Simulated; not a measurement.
Consider the following.

NaNbO3 (cubic perovskite)

```yaml
crystal:
  lattice:
    - [3.94425, 0.00000, 0.00000]
    - [0.00000, 3.94425, 0.00000]
    - [0.00000, 0.00000, 3.94425]
  atoms:
    - { symbol: Na, position: [0.00000, 0.00000, 0.00000] }
    - { symbol: Nb, position: [0.50000, 0.50000, 0.50000] }
    - { symbol: O, position: [0.00000, 0.50000, 0.50000] }
    - { symbol: O, position: [0.50000, 0.50000, 0.00000] }
    - { symbol: O, position: [0.50000, 0.00000, 0.50000] }
```

In this cell atom 3 (O, nearest neighbour Nb at 1.972 Å; its periodic images, 3.9 Å or more away, move with it) is moved by s along Cartesian [111], unit vector (0.577, 0.577, 0.577); all other atoms and the cell stay fixed.

These are PBEsol (plane waves to 420 eV, PAW, scalar-relativistic) values and carry that method's errors. k mesh 7×7×7 (Γ-centred), Fermi-Dirac smearing 0.05 eV. E stands for the smeared free energy. Left out: 2 of 11 points, with atoms too close for the PAW data. NaNbO3 is run without spin polarisation. NaNbO3 was relaxed with its symmetry unable to fall. This is a high-temperature form of NaNbO3. The zero of ΔE is the undisplaced structure.

The scan covers s from -0.472 to 0.472 Å in 9 points.

Q: Is the energy the same for equal positive and negative displacements?

A: Even: the same for both signs. With its periodic images moving along, the atom's site symmetry in this cell is 4/mmm.

Q: What force acts on the atom along the line at s = -0.472 Å?

A: 3.52 eV/Å.

Q: What is the energy change at s = 0.472 Å?

A: 751 meV/cell.

Q: What is the force constant k = d²E/ds² of this move at s = 0?

A: 5.67 eV/Å².

(A displaced cell: forces are minus the slopes of the energy, force constants its curvatures, and phonons follow from these.)
